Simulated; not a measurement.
Crystals of one structure type (rock salt) and one family of elements, relaxed and computed with an electronic-structure code at the PBEsol level (PAW).

| crystal | V (Å³/atom) | K_Hill (GPa) |
|---|---|---|
| KF | 18.68 | 33.2 |
| NaBr | 26.02 | 21.5 |
| CsF | 26.41 | 25.4 |
| NaI | 32.82 | ? |
| RbCl | 35.02 | 16.5 |
| KBr | 35.13 | 15.4 |
| KI | 43.00 | 12.2 |

Task: Fit a straight line to ln K against ln V and predict the withheld value.

Result: Least squares on the 6 shown rows: ln K = -1.21 × ln V + (7.075), with a scatter of 6 %. For NaI this gives 17.3. The run itself gave 17.1, within the scatter.

All cells were relaxed under the symmetry of their starts (and spin orders); stability against distortions was not tested throughout. Spin–orbit coupling is left out wherever it is not named.

Potentials: the later of the program's two PAW sets.
